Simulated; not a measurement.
Relaxed-ion elastic tensor of MoRu (rock salt, Fm-3m) in GPa (Voigt order), the unnamed program at the r²SCAN level (PAW); density 10.03 g/cm³, 16.31 Å³ per atom.

```
  285    201    201    0.0    0.0    0.0
  201    285    201    0.0    0.0    0.0
  201    201    285    0.0    0.0    0.0
  0.0    0.0    0.0  -22.7    0.0    0.0
  0.0    0.0    0.0    0.0  -22.7    0.0
  0.0    0.0    0.0    0.0    0.0  -22.7
```

Q: Is the crystal mechanically stable?

A: No: the smallest eigenvalue of C is -22.7 GPa.

The start of the workflow was typed in or built on a structure type; neither database checked (COD, Materials Project) lists it. Its standing as an ambient phase is unchecked. Symmetry was held in the r²SCAN relaxation. At this level the phase is mechanically unstable. No spin polarisation was allowed. Its formation energy is positive at this level. As this level gives no gap, shear constants depend on the k-mesh and smearing (Fermi–Dirac, 0.1 eV here).

Potentials: the earlier of the program's two PAW sets. The files were generated under PBE; for other functionals the program regenerates the frozen cores, and for LDA and PBEsol the local potential too.
